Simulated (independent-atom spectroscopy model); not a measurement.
Model calculation of the angle-resolved photoelectron peak ratio of a uniform film on a substrate, with effective attenuation lengths from TPP-2M inelastic mean free paths (nominal band gaps) corrected for elastic scattering by the single-scattering albedo, Dirac-Hartree-Slater cross sections, magic-angle geometry in the dipole approximation. Angles are from the surface normal. Film GaP (3.65 g/cm³) on MgO (3.58 g/cm³), photon energy 1253.6 eV, peaks Ga 3p3/2 (film) and O 1s (substrate).

Attenuation lengths: 2.26 nm for the film peak in the film, 1.52 nm for the substrate peak in the film and 1.59 nm in the substrate.

Task: The model is R = R∞·[1 − exp(−d/(L_f cos θ))]/exp(−d/(L_s cos θ)), with L_f and L_s the lengths of the film and substrate peaks in the film, and R∞ = 0.3909 the ratio of the two bulk signals. How thick is the film?

```tsv
emission angle (°)	film/substrate ratio
0	0.162
10	0.165
20	0.176
30	0.196
40	0.232
45	0.260
50	0.299
55	0.356
```

Result: d = 0.69 nm. At normal emission 1 − exp(−d/L_f) = 0.263 and exp(−d/L_s) = 0.635, which gives R ≈ 0.162.
